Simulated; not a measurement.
Ti$_{2}$CF$_{2}$:
```
CELL_PARAMETERS angstrom
      2.97610     0.00000     0.00000
     -1.48805     2.57738     0.00000
      0.00000     0.00000    36.00000
ATOMIC_POSITIONS crystal
  F  0.00000 0.00000 0.42964
  Ti 0.66667 0.33333 0.46655
  C  0.00000 0.00000 0.50000
  Ti 0.33333 0.66667 0.53345
  F  0.00000 0.00000 0.57036
```
The layer is periodic in x and y and isolated along z.

Relaxed with PBE.

All from plane-wave PAW PBE, unless another level is named. Give the electronic character.

metallic.

And the work function?

5.23 eV.

Space group P-3m1 (M2XT2 MXene (hcp sites)-type). The layer was typed in or built on a layer type; whether it exists free-standing was not checked. The cell was relaxed with PBE under the symmetry of its start; its stability against distortions is not shown here. No spin polarisation was allowed. Without spin polarisation and U, an open-shell compound can come out a false metal.

Potentials: the later of the program's two PAW sets.
